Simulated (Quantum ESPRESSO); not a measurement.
## Ti4O6NF (one run as intended and one with a planted mistake)

A calculation, not a measurement. The program is pw.x of Quantum ESPRESSO 7.5 (plane-wave density functional theory). The cell is made up: 12 atoms on a fluorite lattice, with randomly drawn elements, strain and displacements, not relaxed. PseudoDojo standard norm-conserving files (v0.5 for PBE, v0.4.1 for LDA and PBEsol) set the functional; there is no spin polarisation, spin-orbit coupling or dispersion term, and the masses in the input are unused placeholders.

Intended input:

```
&control calculation='scf', pseudo_dir='./dojo.nc.sr.pbe.v0_5.standard.upf', outdir='./o', disk_io='low', tprnfor=.true., tstress=.true. /
&system ibrav=0, nat=12, ntyp=4, nbnd=54, ecutwfc=84.00895049, nosym=.true., tot_charge=0,
 occupations='smearing', smearing='fd', degauss=0.0018374661
/
&electrons conv_thr=7.350e-09, electron_maxstep=60, /
ATOMIC_SPECIES
F 1.0 F.upf
N 1.0 N.upf
O 1.0 O.upf
Ti 1.0 Ti.upf
CELL_PARAMETERS angstrom
4.8229 0.0093 -0.0133
0.0093 4.8098 0.036
-0.0133 0.036 4.6917
ATOMIC_POSITIONS angstrom
Ti 0.0305 0.0282 -0.028
Ti 0.018 2.3516 2.2584
Ti 2.4126 0.0622 2.4005
Ti 2.4681 2.3587 0.0325
O 1.1959 1.1839 1.1514
N 1.2107 1.263 3.4965
F 1.2072 3.5485 1.2802
O 1.1905 3.6561 3.527
O 3.7202 1.1669 1.1311
O 3.6741 1.1692 3.5298
O 3.5852 3.697 1.2
O 3.6037 3.6677 3.5701
K_POINTS automatic
5 5 5 1 1 1
```

The log is shortened where brackets say so; the opening notice, blank lines, dates and the lines on written files are dropped, and the path of the files is cut. It prints rydbergs, bohrs and kilobars, and counts compression as positive stress. Where no state is partly filled, the Fermi energy that it prints is only some level between the filled and the empty states on the mesh, and need not lie in the true gap.

Log of the intended run:

```
     Program PWSCF v.7.5
     Parallel version (MPI & OpenMP), running on       4 processor cores
     Number of MPI processes:                 4
     Threads/MPI process:                     1
     [start-up lines left out]
     bravais-lattice index     =            0
     lattice parameter (alat)  =       9.1140  a.u.
     unit-cell volume          =     734.3991 (a.u.)^3
     number of atoms/cell      =           12
     number of atomic types    =            4
     number of electrons       =        96.00
     number of Kohn-Sham states=           54
     kinetic-energy cutoff     =      84.0090  Ry
     charge density cutoff     =     336.0358  Ry
     scf convergence threshold =      7.3E-09
     mixing beta               =       0.7000
     number of iterations used =            8  plain     mixing
     Exchange-correlation= PBE
                           (   1   4   3   4   0   0   0)
     [axes and pseudopotential details left out]
   Cartesian axes
     site n.     atom                  positions (alat units)
         1        Ti     tau(   1) = (   0.0063240   0.0058471  -0.0058056  )
         2        Ti     tau(   2) = (   0.0037322   0.4875877   0.4682633  )
         3        Ti     tau(   3) = (   0.5002356   0.0128967   0.4977268  )
         4        Ti     tau(   4) = (   0.5117431   0.4890598   0.0067386  )
         5        O      tau(   5) = (   0.2479614   0.2454733   0.2387347  )
         6        N      tau(   6) = (   0.2510301   0.2618742   0.7249746  )
         7        F      tau(   7) = (   0.2503044   0.7357565   0.2654405  )
         8        O      tau(   8) = (   0.2468418   0.7580666   0.7312986  )
         9        O      tau(   9) = (   0.7713573   0.2419485   0.2345256  )
        10        O      tau(  10) = (   0.7617988   0.2424254   0.7318792  )
        11        O      tau(  11) = (   0.7433660   0.7665469   0.2488115  )
        12        O      tau(  12) = (   0.7472018   0.7604718   0.7402351  )
     number of k points=    63  Fermi-Dirac smearing, width (Ry)=  0.0018
                       cart. coord. in units 2pi/alat
        k(    1) = (   0.1000912   0.0993136   0.1023187), wk =   0.0320000
        k(    2) = (   0.1006612   0.0977736   0.3079262), wk =   0.0320000
     [further k points left out]
     Dense  grid:    76427 G-vectors     FFT dimensions: (  54,  54,  54)
     Estimated max dynamical RAM per process >     246.30 MB
     Estimated total dynamical RAM >     929.21 MB
     Initial potential from superposition of free atoms
     starting charge      95.9936, renormalised to      96.0000
     Starting wfcs are   72 randomized atomic wfcs
     total cpu time spent up to now is        7.8 secs
     per-process dynamical memory:   197.3 Mb
     Self-consistent Calculation
     iteration #  1     ecut=    84.01 Ry     beta= 0.70
     Davidson diagonalization with overlap
     ethr =  1.00E-02,  avg # of iterations =  2.0
     total cpu time spent up to now is       20.6 secs
     total energy              =    -740.92971329 Ry
     estimated scf accuracy    <       6.22538814 Ry
     iteration #  2     ecut=    84.01 Ry     beta= 0.70
     Davidson diagonalization with overlap
     ethr =  6.48E-03,  avg # of iterations =  8.1
     total cpu time spent up to now is       46.0 secs
     total energy              =    -733.36765156 Ry
     estimated scf accuracy    <      80.58923415 Ry
     [iterations 3 to 20 left out]
     iteration # 21     ecut=    84.01 Ry     beta= 0.70
     Davidson diagonalization with overlap
     ethr =  2.39E-11,  avg # of iterations =  5.8
     total cpu time spent up to now is      349.2 secs
     total energy              =    -744.37991005 Ry
     estimated scf accuracy    <       0.00000001 Ry
     iteration # 22     ecut=    84.01 Ry     beta= 0.70
     Davidson diagonalization with overlap
     ethr =  1.25E-11,  avg # of iterations =  2.6
     total cpu time spent up to now is      361.7 secs
     End of self-consistent calculation
     [lines on levels left out]
     the Fermi energy is    13.4915 ev
!    total energy              =    -744.37991005 Ry
     estimated scf accuracy    <          4.1E-09 Ry
     smearing contrib. (-TS)   =      -0.00000000 Ry
     internal energy E=F+TS    =    -744.37991005 Ry
     The total energy is F=E-TS. E is the sum of the following terms:
     one-electron contribution =    -175.90948497 Ry
     hartree contribution      =     145.21249973 Ry
     xc contribution           =    -137.61752759 Ry
     ewald contribution        =    -576.06539722 Ry
     convergence has been achieved in  22 iterations
     Forces acting on atoms (cartesian axes, Ry/au):
     atom    1 type  4   force =    -0.01639198    0.02212767   -0.10284858
     atom    2 type  4   force =    -0.03662128   -0.06103904    0.11574825
     atom    3 type  4   force =     0.02140007    0.02660547    0.10304212
     atom    4 type  4   force =     0.03217826   -0.03492487   -0.10708988
     atom    5 type  3   force =     0.04279551   -0.00714482    0.00033332
     atom    6 type  2   force =     0.02581874    0.01763887    0.00231566
     atom    7 type  1   force =     0.01233761    0.01832665   -0.05047116
     atom    8 type  3   force =     0.00785997    0.00753611    0.03558513
     atom    9 type  3   force =    -0.05136140    0.06681087    0.02979526
     atom   10 type  3   force =    -0.03752900    0.04259409   -0.02575975
     atom   11 type  3   force =     0.00438809   -0.05275922    0.00571284
     atom   12 type  3   force =    -0.00487458   -0.04577177   -0.00636320
     Total force =     0.281894     Total SCF correction =     0.000208
     Computing stress (Cartesian axis) and pressure
          total   stress  (Ry/bohr**3)                   (kbar)     P=      146.67
   0.00063470   0.00007563  -0.00007330           93.37       11.13      -10.78
   0.00007563   0.00075743   0.00001356           11.13      111.42        1.99
  -0.00007330   0.00001356   0.00159905          -10.78        1.99      235.23
     init_run     :      7.36s CPU      7.66s WALL (       1 calls)
     electrons    :    352.58s CPU    353.93s WALL (       1 calls)
     forces       :      2.27s CPU      2.28s WALL (       1 calls)
     stress       :      7.86s CPU      7.88s WALL (       1 calls)
     [timing details left out]
     PWSCF        :   6m10.29s CPU   6m12.03s WALL
     JOB DONE.
```

A second run has one planted mistake: two atoms have their elements exchanged. The input lines that differ, file-writing options aside:

```
- F 1.2072 3.5485 1.2802
+ O 1.2072 3.5485 1.2802
- O 3.6037 3.6677 3.5701
+ F 3.6037 3.6677 3.5701
```

Its log:

```
     Program PWSCF v.7.5
     Parallel version (MPI & OpenMP), running on       4 processor cores
     Number of MPI processes:                 4
     Threads/MPI process:                     1
     [start-up lines left out]
     bravais-lattice index     =            0
     lattice parameter (alat)  =       9.1140  a.u.
     unit-cell volume          =     734.3991 (a.u.)^3
     number of atoms/cell      =           12
     number of atomic types    =            4
     number of electrons       =        96.00
     number of Kohn-Sham states=           54
     kinetic-energy cutoff     =      84.0090  Ry
     charge density cutoff     =     336.0358  Ry
     scf convergence threshold =      7.3E-09
     mixing beta               =       0.7000
     number of iterations used =            8  plain     mixing
     Exchange-correlation= PBE
                           (   1   4   3   4   0   0   0)
     [axes and pseudopotential details left out]
   Cartesian axes
     site n.     atom                  positions (alat units)
         1        Ti     tau(   1) = (   0.0063240   0.0058471  -0.0058056  )
         2        Ti     tau(   2) = (   0.0037322   0.4875877   0.4682633  )
         3        Ti     tau(   3) = (   0.5002356   0.0128967   0.4977268  )
         4        Ti     tau(   4) = (   0.5117431   0.4890598   0.0067386  )
         5        O      tau(   5) = (   0.2479614   0.2454733   0.2387347  )
         6        N      tau(   6) = (   0.2510301   0.2618742   0.7249746  )
         7        O      tau(   7) = (   0.2503044   0.7357565   0.2654405  )
         8        O      tau(   8) = (   0.2468418   0.7580666   0.7312986  )
         9        O      tau(   9) = (   0.7713573   0.2419485   0.2345256  )
        10        O      tau(  10) = (   0.7617988   0.2424254   0.7318792  )
        11        O      tau(  11) = (   0.7433660   0.7665469   0.2488115  )
        12        F      tau(  12) = (   0.7472018   0.7604718   0.7402351  )
     number of k points=    63  Fermi-Dirac smearing, width (Ry)=  0.0018
                       cart. coord. in units 2pi/alat
        k(    1) = (   0.1000912   0.0993136   0.1023187), wk =   0.0320000
        k(    2) = (   0.1006612   0.0977736   0.3079262), wk =   0.0320000
     [further k points left out]
     Dense  grid:    76427 G-vectors     FFT dimensions: (  54,  54,  54)
     Estimated max dynamical RAM per process >     246.30 MB
     Estimated total dynamical RAM >     929.21 MB
     Initial potential from superposition of free atoms
     starting charge      95.9936, renormalised to      96.0000
     Starting wfcs are   72 randomized atomic wfcs
     total cpu time spent up to now is        7.1 secs
     per-process dynamical memory:   197.3 Mb
     Self-consistent Calculation
     iteration #  1     ecut=    84.01 Ry     beta= 0.70
     Davidson diagonalization with overlap
     ethr =  1.00E-02,  avg # of iterations =  2.0
     total cpu time spent up to now is       18.9 secs
     total energy              =    -740.93917326 Ry
     estimated scf accuracy    <       6.21952912 Ry
     iteration #  2     ecut=    84.01 Ry     beta= 0.70
     Davidson diagonalization with overlap
     ethr =  6.48E-03,  avg # of iterations =  8.3
     total cpu time spent up to now is       44.1 secs
     total energy              =    -733.38900300 Ry
     estimated scf accuracy    <      80.38864677 Ry
     [iterations 3 to 19 left out]
     iteration # 20     ecut=    84.01 Ry     beta= 0.70
     Davidson diagonalization with overlap
     ethr =  1.46E-10,  avg # of iterations =  2.8
     total cpu time spent up to now is      345.0 secs
     total energy              =    -744.38805241 Ry
     estimated scf accuracy    <       0.00000003 Ry
     iteration # 21     ecut=    84.01 Ry     beta= 0.70
     Davidson diagonalization with overlap
     ethr =  3.52E-11,  avg # of iterations =  5.6
     total cpu time spent up to now is      362.2 secs
     End of self-consistent calculation
     [lines on levels left out]
     the Fermi energy is    13.4028 ev
!    total energy              =    -744.38805241 Ry
     estimated scf accuracy    <          6.0E-09 Ry
     smearing contrib. (-TS)   =      -0.00000000 Ry
     internal energy E=F+TS    =    -744.38805241 Ry
     The total energy is F=E-TS. E is the sum of the following terms:
     one-electron contribution =    -175.83507900 Ry
     hartree contribution      =     145.18453050 Ry
     xc contribution           =    -137.61878786 Ry
     ewald contribution        =    -576.11871606 Ry
     convergence has been achieved in  21 iterations
     Forces acting on atoms (cartesian axes, Ry/au):
     atom    1 type  4   force =     0.10591935    0.02700718    0.01474945
     atom    2 type  4   force =     0.08693516   -0.02771884   -0.00768336
     atom    3 type  4   force =    -0.10537797    0.03981079   -0.01586905
     atom    4 type  4   force =    -0.09950764   -0.04852178    0.02056565
     atom    5 type  3   force =     0.04841453   -0.01651331   -0.00648797
     atom    6 type  2   force =     0.03217203    0.01258445    0.00493336
     atom    7 type  3   force =     0.00191944   -0.00089374   -0.04710321
     atom    8 type  3   force =     0.01246586    0.01141256    0.04398576
     atom    9 type  3   force =    -0.05270239    0.06558846    0.02862271
     atom   10 type  3   force =    -0.04160475    0.03009768   -0.02167549
     atom   11 type  3   force =     0.00386063   -0.04876547   -0.00196504
     atom   12 type  1   force =     0.00750577   -0.04408799   -0.01207281
     Total force =     0.264649     Total SCF correction =     0.000217
     Computing stress (Cartesian axis) and pressure
          total   stress  (Ry/bohr**3)                   (kbar)     P=      145.83
   0.00062758   0.00004180   0.00000218           92.32        6.15        0.32
   0.00004180   0.00076243  -0.00002391            6.15      112.16       -3.52
   0.00000218  -0.00002391   0.00158404            0.32       -3.52      233.02
     init_run     :      6.69s CPU      6.98s WALL (       1 calls)
     electrons    :    353.83s CPU    355.09s WALL (       1 calls)
     forces       :      2.20s CPU      2.22s WALL (       1 calls)
     stress       :      7.67s CPU      7.67s WALL (       1 calls)
     [timing details left out]
     PWSCF        :   6m10.65s CPU   6m12.29s WALL
     JOB DONE.
```

|  | intended run | run with the mistake |
| --- | --- | --- |
| free energy (eV) | -10127.805 | -10127.915 |
| smearing term -TS (eV) | 0.0000 | 0.0000 |
| pressure (GPa) | 14.67 | 14.58 |
| largest force component (eV/Å) | 2.976 | 2.723 |
| largest change of a force component (eV/Å) |  | 3.386 |
| iterations | 22 | 21 |

For scale, a rerun of the intended cell at 1437 eV and a 7 x 7 x 7 mesh moved values by no more than 0.002 eV in energy, 0.07 GPa in stress and 0.006 eV/Å in force.